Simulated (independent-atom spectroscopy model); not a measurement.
X-ray reflectivity of In₂O₃ / SiC

Model calculation of the specular X-ray reflectivity by Parratt recursion with Névot-Croce roughness and Henke factors; no beam divergence or background; θ is the grazing angle of incidence, not 2θ. Photon energy 6930.3 eV; layers from the top.

| layer | density (g/cm³) | thickness (nm) | roughness of its top (nm) |
| --- | --- | --- | --- |
| In₂O₃ | 6.47 | 44.6 | 0.45 |
| SiC | 3.21 | substrate | 0.98 |

| θ (°) | log₁₀ R |
| --- | --- |
| 0.08 | -0.02 |
| 0.11 | -0.03 |
| 0.14 | -0.03 |
| 0.17 | -0.04 |
| 0.2 | -0.05 |
| 0.23 | -0.06 |
| 0.26 | -0.08 |
| 0.29 | -0.10 |
| 0.32 | -0.12 |
| 0.35 | -0.16 |
| 0.38 | -0.24 |
| 0.41 | -0.48 |
| 0.44 | -0.75 |
| 0.47 | -1.07 |
| 0.5 | -1.13 |
| 0.53 | -1.49 |
| 0.56 | -1.43 |
| 0.59 | -1.64 |
| 0.62 | -1.89 |
| 0.65 | -1.76 |
| 0.68 | -1.98 |
| 0.71 | -2.23 |
| 0.74 | -2.06 |
| 0.77 | -2.20 |
| 0.8 | -2.52 |
| 0.83 | -2.37 |
| 0.86 | -2.38 |
| 0.89 | -2.70 |
| 0.92 | -2.70 |
| 0.95 | -2.58 |
| 0.98 | -2.78 |
| 1.01 | -3.00 |
| 1.04 | -2.84 |
| 1.07 | -2.87 |
| 1.1 | -3.14 |
| 1.13 | -3.15 |
| 1.16 | -3.04 |
| 1.19 | -3.18 |
| 1.22 | -3.40 |
| 1.25 | -3.29 |

The reflectivity stays below one half from 0.41° on. Away from its ends the grid shows 8 minima deeper than 0.02 in log₁₀ R, and log₁₀ R is -3.3 at 1.25°. Above the critical angle this step would barely resolve the fastest fringes.
